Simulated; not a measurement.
ZnSnP$_{2}$ (chalcopyrite)

```xyz
8
Lattice="-2.8109 2.8109 5.6409 2.8109 -2.8109 5.6409 2.8109 2.8109 -5.6409" Properties=species:S:1:pos:R:3 pbc="T T T"
Zn     0.0000     2.8109     2.8204
Zn     0.0000     0.0000     0.0000
Sn     2.8109     0.0000     2.8204
Sn     0.0000     0.0000     5.6409
P      1.4055     1.2677    -1.4102
P      1.4055     1.5432     4.2306
P      1.5432    -1.4055     7.0511
P      1.2677     4.2164     1.4102
```

E(V) scan at fixed shape, V₀ the volume above. The atoms relax within the cell's symmetry.

The numbers are results of PBEsol (plane waves to 420 eV, PAW, scalar-relativistic), not measurements. k mesh 8×8×8 (Γ-centred), Fermi-Dirac smearing 0.05 eV. The energy includes the smearing's −TS. Compression counts positive. With the shape held, the modulus is that of even scaling; a crystal free to change shape is softer. Relaxed ZnSnP2 has the space group of a phase filed in the COD or a table of measured cells, and wasn't matched to it further. The PAW data are the program's earlier set. ZnSnP2 was relaxed with its symmetry unable to fall. ΔE is measured from the relaxed starting cell.

| V (Å³/atom) | ΔE (meV/atom) |
|---|---|
| 20.948 | 20.5 |
| 21.171 | 14.0 |
| 21.394 | 8.8 |
| 21.617 | 4.8 |
| 21.839 | 2.1 |
| 22.062 | 0.5 |
| 22.285 | 0.0 |
| 22.508 | 0.5 |
| 22.731 | 2.0 |
| 22.954 | withheld |
| 23.177 | 7.6 |
| 23.399 | 11.6 |
| 23.622 | 16.4 |

### Question
Fit a third-order Birch-Murnaghan form (E₀, V₀, B₀, B₀′ free) to the given rows and predict ΔE at V = 22.954.

### Answer
Least squares on the 12 given rows: ΔE = E₀ + (9V₀B₀/16)·y²·[2 + (B₀′ − 4)y], y = (V₀/V)^(2/3) − 1, with V₀ = 22.284 Å³/atom, B₀ = 73.05 GPa (160.2 GPa = 1 eV/Å³; the term in eV is multiplied by 1000), B₀′ = 4.68, E₀ = 0.01 meV/atom; root-mean-square residual 0.02 meV/atom. At 22.954 the fit gives 4.4 meV/atom; the calculation gives 4.3 meV/atom, so the two agree to within the table's rounding of 0.1. For the pressure the fit gives -2.02 GPa against the computed -2.02 GPa.

(Under strain, the slope of the energy per volume gives the stress and its curvature an elastic modulus.)
